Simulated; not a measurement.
Ge (P6_3/mmc), relaxed with PBEsol (plane waves, PAW): a = 4.004 Å, b = 4.004 Å, c = 13.145 Å, α = 90.00°, β = 90.00°, γ = 120.00°.

| Property | Value |
|---|---|
| gap (eV) | none |
| B₀ by P(V) fit (GPa) | 67.4 |
| K_Hill (GPa) | 67.5 |
| G_Hill (GPa) | 47.1 |
| highest Γ mode, no LO–TO term (cm⁻¹) | 285 |
| Θ_D (K) | 347 |

**Question.** The same phase is relaxed and computed with r²SCAN in the same code. What are the cell and these values now?

**Answer.** a = 4.0022 Å, b = 4.0022 Å, c = 13.1411 Å, α = 90.00°, β = 90.00°, γ = 120.00°.

- gap (eV) = 0.27
- B₀ by P(V) fit (GPa) = 70.9
- K_Hill (GPa) = 72.0
- G_Hill (GPa) = 55.7
- highest Γ mode, no LO–TO term (cm⁻¹) = 297
- Θ_D (K) = 376

Not the usual ambient phase: Ge, P6_3/mmc (Ge on 4e, Ge on 4f). All cells were relaxed under the symmetry of their starts (and spin orders); stability against distortions was not tested throughout. Scalar-relativistic: spin–orbit coupling is off unless named, which matters more the heavier the elements.

Potentials: the earlier of the program's two PAW sets. The files were generated under PBE; for other functionals the program regenerates the frozen cores, and for LDA and PBEsol the local potential too.

The program is a plane-wave DFT code.
